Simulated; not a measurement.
C:
```cif
data_C12
_chemical_formula_sum 'C12'
_space_group_name_H-M_alt 'Ibam'
_space_group_IT_number 72
_space_group_name_Hall '-I 2 2c'
_cell_length_a 2.65827
_cell_length_b 5.54995
_cell_length_c 4.65568
_cell_angle_alpha 90.000
_cell_angle_beta 90.000
_cell_angle_gamma 90.000
loop_
_atom_site_label
_atom_site_type_symbol
_atom_site_symmetry_multiplicity
_atom_site_Wyckoff_symbol
_atom_site_fract_x
_atom_site_fract_y
_atom_site_fract_z
_atom_site_occupancy
C1 C 8 j 0.32569 0.33002 0.00000 1
C2 C 4 a 0.00000 0.00000 0.25000 1
```
(The calculation used a cell of 6 atoms; values per cell refer to that cell.)

Relaxed at zero pressure with the unnamed program at the r²SCAN level (PAW).

Question: The volume is lowered by 6 % and shape and atoms relax at that volume. What pressure results, and how do the axes share the change?

Answer: 26.9 GPa; a -2.3 %, b -2.0 %, c -1.8 %; the energy rises by 27 meV/atom.

Question: The gap sampled on the k-mesh is 3.16 eV before. And after?

Answer: 3.01 eV.

Question: Give the new structure.

Answer: 
Space group Ibam (No. 72); a = 2.596 Å, b = 5.438 Å, c = 4.574 Å, α = 90.00°, β = 90.00°, γ = 90.00°

```json
[
 {"atom": "C", "site": "8j", "symmetry": "..m", "x": "0.3203", "y": "0.3300", "z": "0.0000"},
 {"atom": "C", "site": "4a", "symmetry": "222", "x": "0.0000", "y": "0.0000", "z": "0.2500"}
]
```

The phase is kept; no other phase was compared at this pressure.

The start of the workflow was typed in or built on a structure type; neither database checked (COD, Materials Project) lists it. It is not the phase usual at ambient conditions (space group No. 194, 227). The r²SCAN relaxation began from a less symmetric, monoclinic cell and ended in Ibam; the structure's stability against distortions is not shown here. The volume moved by 19 % from the start of the relaxation.

Potentials: the later of the program's two PAW sets.
